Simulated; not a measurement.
Sr₂H₃I, in the lowest of the structures calculated here: P-3m1 (No. 164), hP6; a = b = 4.237 Å, c = 7.672 Å, α = β = 90.00°, γ = 120.00°; Sr 2d (0.333, 0.667, 0.321); H 1b (0.000, 0.000, 0.500); H 2d (0.667, 0.333, 0.357); I 1a (0.000, 0.000, 0.000). Level of theory: r2SCAN (plane waves to 500 eV, PAW, scalar-relativistic). Element references, the lowest calculated here: Sr (Fmmm, a slightly distorted fcc cell), H (Pa-3, a generated molecular cell), I (Cmce); gases are represented by their molecular solids.

Total energies (eV/atom, σ → 0; comparable only within this code, potentials and settings):

```csv
phase,E (eV/atom)
Sr2H3I (P-3m1),-2448.697
Sr (Fmmm),-3555.113
H (Pa-3),-15.945
I (Cmce),-7528.023
```

Question: What is the formation energy of this P-3m1 form of Sr2H3I from the elements?

Answer: E_f = -2448.697 − [2 × (-3555.113) + 3 × (-15.945) + 1 × (-7528.023)] / 6 = -1.02 eV/atom (-6.1 eV per formula unit).

Static energies, no anion corrections, no zero-point energy. Values are rounded to 0.01 eV/atom. Spin-orbit coupling is missing from these energies, which matters for elements this heavy. The compounds carry no spin polarisation.
